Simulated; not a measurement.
TePt (CsCl type), relaxed with PBE (plane waves, PAW): a = b = c = 3.4423 Å, α = β = γ = 90.00°.

ΔH_f (eV/atom): 0.17
B₀ by P(V) fit (GPa): 126

### Question
The same phase is relaxed and computed with r²SCAN in the same code. What are the cell and these values now?

### Answer
a = 3.428 Å, b = 3.428 Å, c = 3.428 Å, α = 90.00°, β = 90.00°, γ = 90.00°.

ΔH_f (eV/atom): 0.26
B₀ by P(V) fit (GPa): 132

Typed or built starts, not in the databases checked: TePt, CsCl type. All cells were relaxed under the symmetry of their starts (and spin orders); stability against distortions was not tested throughout. Rows with no word on spin ran without spin polarisation. Scalar-relativistic: spin–orbit coupling is off unless named, which matters more the heavier the elements.

Potentials: the earlier of the program's two PAW sets.

The program is a plane-wave DFT code.

Formation energies count from the lowest solids of the elements computed at the same level, not from gases.
